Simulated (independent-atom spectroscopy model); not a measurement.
Model calculation of the angle-resolved photoelectron peak ratio of a uniform film on a substrate, with effective attenuation lengths from TPP-2M inelastic mean free paths (nominal band gaps) corrected for elastic scattering by the single-scattering albedo, Dirac-Hartree-Slater cross sections, magic-angle geometry in the dipole approximation. Angles are from the surface normal. Film Nb (7.77 g/cm³) on Si (2.33 g/cm³), photon energy 9251.7 eV, peaks Nb 2p3/2 (film) and Si 1s (substrate).

Attenuation lengths: 8.25 nm for the film peak in the film, 8.82 nm for the substrate peak in the film and 12.1 nm in the substrate.

Task: The model is R = R∞·[1 − exp(−d/(L_f cos θ))]/exp(−d/(L_s cos θ)), with L_f and L_s the lengths of the film and substrate peaks in the film, and R∞ = 1.857 the ratio of the two bulk signals. How thick is the film?

```
emission angle (°)  film/substrate ratio
                 0                 0.183
                10                 0.186
                20                 0.195
                30                 0.213
                40                 0.242
                45                 0.263
                50                 0.291
                55                 0.329
```

Result: d = 0.78 nm. At normal emission 1 − exp(−d/L_f) = 0.0902 and exp(−d/L_s) = 0.915, which gives R ≈ 0.183.
